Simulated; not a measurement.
Ti₂NTe₂:
```
CELL_PARAMETERS angstrom
      3.30279     0.00000     0.00000
     -1.65140     2.86030     0.00000
      0.00000     0.00000    39.00000
ATOMIC_POSITIONS crystal
  Te 0.33333 0.66667 0.42126
  Ti 0.66667 0.33333 0.47389
  N  0.00000 0.00000 0.50000
  Ti 0.33333 0.66667 0.52611
  Te 0.66667 0.33333 0.57874
```
Free-standing layer in the xy plane with vacuum along z and no interaction between images.

Relaxed with r²SCAN+D4. Special points in fractions of this cell's reciprocal vectors: Γ (0.000, 0.000, 0.000); M (0.500, 0.000, 0.000); K (0.333, 0.333, 0.000).

Problem. List the band energies nearest the Fermi level at these points for r²SCAN+D4 with spin–orbit coupling in a plane-wave PAW code.

Solution. In eV from the Fermi level; about four levels below and three above (degenerate sets whole), none deeper than 8.9 eV; points with the same levels are listed once.

```json
[
 {"k": "Γ", "below": "-0.25 -0.25 -0.24 -0.24", "above": "0.53 0.53 0.70 0.70"},
 {"k": "M", "below": "-0.52 -0.52 -0.34 -0.34", "above": "1.58 1.58 1.66 1.66"},
 {"k": "K", "below": "-2.58 -2.58 -2.57 -2.57", "above": "0.32 0.32 0.62 0.62 0.63 0.63"}
]
```

Space group P-3m1 (M2XT2 MXene (fcc sites)-type). The layer was typed in or built on a layer type; whether it exists free-standing was not checked. The r²SCAN+D4 relaxation kept the symmetry of its start; whether a distortion lowers the energy is not shown. The workflow began spin-polarised and lost its moments.

Potentials: the later of the program's two PAW sets.
